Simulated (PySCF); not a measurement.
A molecule has these computed properties:

| Item | Value |
|---|---|
| orbital gap (PBE/def2-TZVP, PySCF; gas phase, geometry PBE-D3(BJ)/def2-SVP) | 2.87 eV |
| dipole moment (PBE/def2-TZVP, PySCF; gas phase, geometry PBE-D3(BJ)/def2-SVP) | 1.21 D |
| mean static polarisability (PBE/def2-TZVP, PySCF; gas phase, geometry PBE-D3(BJ)/def2-SVP) | 74.4 bohr³ |
| highest occupied level (PBE0/def2-TZVP, PySCF; gas phase, geometry PBE-D3(BJ)/def2-SVP) | -6.16 eV |
| highest occupied level (PBE/def2-TZVP, PySCF; gas phase, geometry PBE-D3(BJ)/def2-SVP) | -5.14 eV |
| orbital gap (PBE0/def2-TZVP, PySCF; gas phase, geometry PBE-D3(BJ)/def2-SVP) | 4.81 eV |
| dipole moment (PBE0/def2-TZVP, PySCF; gas phase, geometry PBE-D3(BJ)/def2-SVP) | 1.29 D |
| mean static polarisability (PBE0/def2-TZVP, PySCF; gas phase, geometry PBE-D3(BJ)/def2-SVP) | 72.5 bohr³ |

### Question
Identify it.
A) C5H8O (SMILES C=C1CCOC1)
B) C3H8O2Si (SMILES C[C@@H](C=O)[SiH2]O)
C) C3H6BFO (SMILES C=C(F)B(C)O)
D) C6H6O (SMILES C1=CC=COC=C1)

### Answer
D, C6H6O (SMILES C1=CC=COC=C1). The others differ: C5H8O (SMILES C=C1CCOC1) has orbital gap 4.76 eV (PBE/def2-TZVP, PySCF; gas phase, geometry PBE0-D3(BJ)/def2-SVP) and mean static polarisability 63.4 bohr³ (PBE/def2-TZVP, PySCF; gas phase, geometry PBE0-D3(BJ)/def2-SVP); C3H6BFO (SMILES C=C(F)B(C)O) has orbital gap 4.32 eV (PBE/def2-TZVP, PySCF; gas phase, geometry PBE0-D3(BJ)/def2-SVP) and highest occupied level -6.25 eV (PBE/def2-TZVP, PySCF; gas phase, geometry PBE0-D3(BJ)/def2-SVP); C3H8O2Si (SMILES C[C@@H](C=O)[SiH2]O) has orbital gap 6.44 eV (PBE0/def2-TZVP, PySCF; gas phase, geometry B3LYP-D3(BJ)/def2-SVP) and orbital gap 3.75 eV (PBE/def2-TZVP, PySCF; gas phase, geometry B3LYP-D3(BJ)/def2-SVP).
